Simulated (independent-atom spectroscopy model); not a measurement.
X-ray reflectivity of Nb / Al / SiO₂

Model calculation of the specular X-ray reflectivity by Parratt recursion with Névot-Croce roughness and Henke factors; no beam divergence or background; θ is the grazing angle of incidence, not 2θ. Photon energy 8047.8 eV; layers from the top.

| layer | density (g/cm³) | thickness (nm) | roughness of its top (nm) |
| --- | --- | --- | --- |
| Nb | 8.41 | 32.6 | 0.58 |
| Al | 2.3 | 5.31 | 0.74 |
| SiO₂ | 2.2 | substrate | 0.54 |

```
θ (°)  log₁₀ R
 0.08    -0.01
 0.11    -0.02
 0.14    -0.02
 0.17    -0.03
  0.2    -0.03
 0.23    -0.04
 0.26    -0.05
 0.29    -0.06
 0.32    -0.07
 0.35    -0.10
 0.38    -0.17
 0.41    -0.59
 0.44    -0.68
 0.47    -1.29
  0.5    -1.20
 0.53    -1.21
 0.56    -1.98
 0.59    -1.69
 0.62    -1.55
 0.65    -2.04
 0.68    -2.46
 0.71    -1.94
 0.74    -2.01
 0.77    -2.65
  0.8    -2.70
 0.83    -2.27
 0.86    -2.39
 0.89    -3.03
 0.92    -3.04
 0.95    -2.61
 0.98    -2.69
 1.01    -3.26
 1.04    -3.43
 1.07    -2.95
  1.1    -2.96
 1.13    -3.41
 1.16    -3.84
 1.19    -3.32
 1.22    -3.22
 1.25    -3.54
```

The reflectivity stays below one half from 0.41° on. Away from its ends the grid shows 7 minima deeper than 0.02 in log₁₀ R, and log₁₀ R is -3.5 at 1.25°. Above the critical angle this step would barely resolve the fastest fringes.
